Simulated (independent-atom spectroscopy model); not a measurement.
X-ray reflectivity of WSe₂ / TiSi₂ / Ga₂O₃ / MgO

Simulated: specular X-ray reflectivity by Parratt recursion with Névot-Croce roughness and Henke factors; no beam divergence or background; θ is the grazing angle of incidence, not 2θ. Photon energy 8047.8 eV; layers from the top.

| layer | density (g/cm³) | thickness (nm) | roughness of its top (nm) |
| --- | --- | --- | --- |
| WSe₂ | 8.07 | 30.1 | 0.85 |
| TiSi₂ | 3.94 | 9.2 | 0.78 |
| Ga₂O₃ | 5.83 | 4.07 | 0.77 |
| MgO | 3.58 | substrate | 0.77 |

(θ (°), log₁₀ R): (0.070, -0.01), (0.090, -0.01), (0.110, -0.02), (0.130, -0.02), (0.150, -0.02), (0.170, -0.03), (0.190, -0.03), (0.210, -0.04), (0.230, -0.04), (0.250, -0.05), (0.270, -0.06), (0.290, -0.07), (0.310, -0.09), (0.330, -0.11), (0.350, -0.16), (0.370, -0.31), (0.390, -0.82), (0.410, -0.82), (0.430, -0.81), (0.450, -1.32), (0.470, -1.70), (0.490, -1.32), (0.510, -1.38), (0.530, -1.72), (0.550, -1.91), (0.570, -1.91), (0.590, -2.12), (0.610, -2.24), (0.630, -2.00), (0.650, -1.92), (0.670, -2.15), (0.690, -2.90), (0.710, -2.95), (0.730, -2.30), (0.750, -2.17), (0.770, -2.36), (0.790, -2.91), (0.810, -3.61), (0.830, -2.97), (0.850, -2.76)

The reflectivity stays below one half from 0.37° on. Away from its ends the grid shows 4 minima deeper than 0.02 in log₁₀ R, and log₁₀ R is -2.8 at 0.85°.
